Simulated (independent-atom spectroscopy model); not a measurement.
**X-ray reflectivity of Co / InP**

Simulated: specular X-ray reflectivity by Parratt recursion with Névot-Croce roughness and Henke factors; no beam divergence or background; θ is the grazing angle of incidence, not 2θ. Photon energy 8047.8 eV; layers from the top.

```
layer  density (g/cm³)  thickness (nm)  roughness of its top (nm)
   Co             7.84            2.09                       0.41
  InP             4.81       substrate                        0.7
```

(θ (°), log₁₀ R): (0.100, -0.04), (0.150, -0.06), (0.200, -0.09), (0.250, -0.14), (0.300, -0.37), (0.350, -0.91), (0.400, -1.21), (0.450, -1.44), (0.500, -1.62), (0.550, -1.77), (0.600, -1.91), (0.650, -2.04), (0.700, -2.16), (0.750, -2.27), (0.800, -2.38), (0.850, -2.49), (0.900, -2.59), (0.950, -2.69), (1.000, -2.80), (1.050, -2.90), (1.100, -3.00), (1.150, -3.11), (1.200, -3.21), (1.250, -3.31), (1.300, -3.42), (1.350, -3.52), (1.400, -3.63), (1.450, -3.73), (1.500, -3.83), (1.550, -3.94), (1.600, -4.04), (1.650, -4.14), (1.700, -4.24), (1.750, -4.33), (1.800, -4.43), (1.850, -4.52), (1.900, -4.60), (1.950, -4.68), (2.000, -4.76), (2.050, -4.84), (2.100, -4.91), (2.150, -4.98), (2.200, -5.05), (2.250, -5.11), (2.300, -5.18), (2.350, -5.24), (2.400, -5.31), (2.450, -5.37), (2.500, -5.44), (2.550, -5.50), (2.600, -5.57), (2.650, -5.63), (2.700, -5.70), (2.750, -5.77), (2.800, -5.84), (2.850, -5.91), (2.900, -5.98), (2.950, -6.05), (3.000, -6.12), (3.050, -6.20)

The reflectivity stays below one half from 0.3° on. Away from its ends the grid shows no minima deeper than 0.02 in log₁₀ R, and log₁₀ R is -6.2 at 3.05°.
